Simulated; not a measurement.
## Trial inputs on ScCu2

The reference input for the program (plane-wave DFT with PAW):

```yaml
crystal:
  lattice:
    - [-1.6379322465, 1.6379322465, 4.1629146676]
    - [1.6379322465, -1.6379322465, 4.1629146676]
    - [1.6379322465, 1.6379322465, -4.1629146676]
  atoms:
    - { symbol: Sc, position: [0.0, 0.0, 0.0] }
    - { symbol: Cu, position: [0.67384456, 0.67384456, 0.0] }
    - { symbol: Cu, position: [0.32615544, 0.32615544, 0.0] }
basis:
  ecutwfc: 420
kpoints:
  mp_grid: { grid: [6, 6, 6] }
hamiltonian:
  xc: pbe
scf:
  occupations: { method: gaussian, width: 0.1 }
output:
  forces: true
  stress: true
  eigenvalues: true
```

Command:

```bash
dft run input.yaml --threads 1 --pin off --max-ram 1331MiB --backend cpu --events-out ev --progress --plain --runs-dir out
```

The run converges in 6 SCF iterations on 30 irreducible k-points: pressure 2.93 GPa, largest force 0.022 eV/Å, no gap.

These settings were drawn at random to show what each does; none of the numbers is a converged property of the crystal. Each trial's input is given as a difference from the reference's; energies are extrapolated to zero smearing where there is one, and pressure is positive in compression. Charged cells sit in a uniform background, and their pressures hang on that convention.

Trial 1 (one atom moved):

```diff
 crystal:
   atoms:
-    - { symbol: Sc, position: [0.0, 0.0, 0.0] }
+    - { symbol: Sc, position: [0.0060054077, 0.0060054077, 0.0] }
 kpoints:
-  mp_grid: { grid: [6, 6, 6] }
+  mp_grid: { grid: [2, 2, 2] }
 hamiltonian:
+  dispersion: d3bjatm
 scf:
+  eigensolver: { mixed_precision: false }
+  max_iter: 40
```

The run converges in 7 SCF iterations on 4 irreducible k-points: pressure -1.81 GPa, largest force 0.507 eV/Å, no gap.

Trial 2:

```diff
+total_charge: 0.5
 scf:
-  occupations: { method: gaussian, width: 0.1 }
+  occupations: { method: cold }
```

The run converges in 11 SCF iterations on 30 irreducible k-points: pressure 10.08 GPa (with the neutralising background of the charged cell), largest force 0.065 eV/Å, no gap.

Trial 3:

```diff
 basis:
-  ecutwfc: 420
+  ecutwfc: "18 Ry"
 hamiltonian:
-  xc: pbe
+  xc: pbesol
 scf:
+  mixing: { beta: 0.088, preconditioner: ldos }
+  initial_density: { chi_scale: 0, normalization: atom }
+  max_iter: 63
+magnetization:
+  spin_polarized: true
+  per_species: { Fe: 2.0 }
```

The run converges in 11 SCF iterations on 30 irreducible k-points: pressure 2.68 GPa (unreliable at so low a cutoff), largest force 0.014 eV/Å (unreliable too), no gap, cell moment 0.00 μB. It warns that the cutoff lies under the recommended one, 420 eV for these potentials; that no starting moments were given.

Wall-clock times with 3 atoms in the input: PBE+D3(BJ)+ATM single point, 7.1 s; PBE single point (2 runs), 5.8 to 11 s each; PBEsol single point, 19 s. They ran on one thread (processor not recorded). The times give a sense of scale, and aren't a controlled comparison. The program was a development build.
